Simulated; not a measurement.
A starting guess for Si2Os:

```xyz
6
Lattice="0.0000 4.0160 4.1537 2.3317 0.0000 4.1537 2.3317 4.0160 0.0000" Properties=species:S:1:pos:R:3 pbc="T T T"
Si     2.3317     5.3292     4.1537
Si     2.3317     2.7028     4.1537
Si     3.4976     4.7108     6.2305
Si     3.4976     7.3372     6.2305
Os     0.0000     0.0000     0.0000
Os     1.1659     2.0080     2.0768
```

Question: What pressure and largest force component does plane-wave PAW r²SCAN find here?

Answer: 4.7 GPa and 0.13 eV/Å.

Question: Cell and atoms are relaxed under the start's symmetry. What changes?

Answer: The volume grows by 2.1 % and the energy changes by -200 meV/atom; space group Fddd. Structure at the end of this first relaxation, on a coarse k-mesh:
```xyz
6
Lattice="0.0000 3.8373 4.7931 2.1585 0.0000 4.7931 2.1585 3.8373 0.0000" Properties=species:S:1:pos:R:3 pbc="T T T"
Si     2.1585     5.1362     4.7931
Si     2.1585     2.5385     4.7931
Si     3.2377     4.4571     7.1897
Si     3.2377     7.0549     7.1897
Os     0.0000     0.0000     0.0000
Os     1.0792     1.9187     2.3966
```

The cell is a constructed one: a structure type filled with these elements; neither database checked (COD, Materials Project) lists it. Whether it is the stable phase at ambient conditions was not checked. Symmetry was held in the r²SCAN relaxation; its stability against distortions is not shown here. The run is not spin-polarised. Spin–orbit coupling is left out wherever it is not named.

Potentials: the later of the program's two PAW sets.
